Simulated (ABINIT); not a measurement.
ABINIT input for CsCdF3, PBE with JTH PAW datasets:

```
pp_dirpath "./pseudo"
pseudos "Cs.GGA_PBE-JTH.xml, Cd.GGA_PBE-JTH.xml, F.GGA_PBE-JTH.xml"

acell 3*1.0 angstrom
rprim
    4.486810000000     0.000000000000     0.000000000000
    0.000000000000     4.486810000000     0.000000000000
    0.000000000000     0.000000000000     4.486810000000
ntypat 3
znucl 55 48 9
natom 5
typat 1 2 3 3 3
xred
    0.000000000000     0.000000000000     0.000000000000
    0.500000000000     0.500000000000     0.500000000000
    0.000000000000     0.500000000000     0.500000000000
    0.500000000000     0.000000000000     0.500000000000
    0.500000000000     0.500000000000     0.000000000000
tolsym 1e-5
chksymtnons 0
chkprim 0

ecut 22.5
pawecutdg 45
pawovlp 20
ngkpt 5 5 5
nshiftk 1
shiftk 0 0 0
nband 24
occopt 7
tsmear 0.001
diemac 8
tolvrs 1e-10
nstep 90

nucefg 2
quadmom 0.00343 0 0
nucfc 1
prtwf 0
prtden 0
prteig 0
prtebands 0
prtgsr 0
```

The geometry is a computed Materials Project entry, not a measured one. It is CsCdF3 in Pm-3m; whether this form has been observed was not checked. Stability against distortions was not tested.

Each row changes or adds one setting. The quadmom values are sizes without sign and don't touch the SCF cycle. The limit is 90 steps. Cost ratios are rough, from a shared machine.  

### Question
Which of these changes costs the most SCF steps: diemac = 40; diemix = 1.0; iscf = 13; iscf = 2; iscf = 3; iscf = 7; kptopt = 3; nline = 1; nline = 8; npulayit = 2?

### Answer
nline = 1, with 90 steps against 28 and no convergence.

| setting typed | SCF steps | k-points | converged | rough cost ratio |
|---|---|---|---|---|
| as in the input | 28 | 10 | yes | about 1 |
| diemac = 40 | 30 | 10 | yes | about 1 |
| diemix = 1.0 | 16 | 10 | yes | about 1 |
| iscf = 13 | 25 | 10 | yes | about 1 |
| iscf = 2 | 63 | 10 | yes | 2 |
| iscf = 3 | 30 | 10 | yes | about 1 |
| iscf = 7 | 26 | 10 | yes | about 1 |
| kptopt = 3 | 24 | 125 | yes | 10 |
| nline = 1 | 90 | 10 | no | 2 |
| nline = 8 | 13 | 10 | yes | about 1 |
| npulayit = 2 | 21 | 10 | yes | about 1 |
